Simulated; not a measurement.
A geometry of GaCo away from equilibrium: step 10 of the relaxation of a generated cell, GaCo built in the AFLOW prototype AB_hP2_187_d_a (B_h, as in WC). Method: PBE (plane waves to 420 eV, PAW, scalar-relativistic). Γ-centred k-mesh 12×12×11 on the run's cell (coarser than for final values), Fermi–Dirac smearing 0.05 eV.

```yaml
crystal:
  lattice:
    - [2.82497, 0.00000, 0.00000]
    - [-1.41249, 2.44650, 0.00000]
    - [0.00000, 0.00000, 3.62004]
  atoms:
    - { symbol: Ga, position: [0.00000, 0.00000, 0.00000] }
    - { symbol: Co, position: [0.66667, 0.33333, 0.50000] }
```
Spin-polarised start, with parallel moments on Co.

Which atoms carry the largest force, and which way does it point?

No atom: all forces are below 0.005 eV/Å; only the cell is out of equilibrium.

What is the pressure?

+3.6 GPa, compression positive.

How far above the relaxed end point is this geometry?

0.02 eV/atom; the path ends in P-6m2 (No. 187).

Spin state reached: ferromagnetic (net 0.36 μB/atom), from parallel starting moments; other spin orders were not run from this start.

The run could not lose the symmetry of its start; a randomly shaken copy of 4 atoms returns to this structure.

All atoms sit on sites fixed by symmetry, so only the cell could relax.

The end of the path is a generated cell of GaCo: the first start was made by placing the elements on the sites of a structure type, and the end was not matched to a known phase here, so it may be hypothetical.
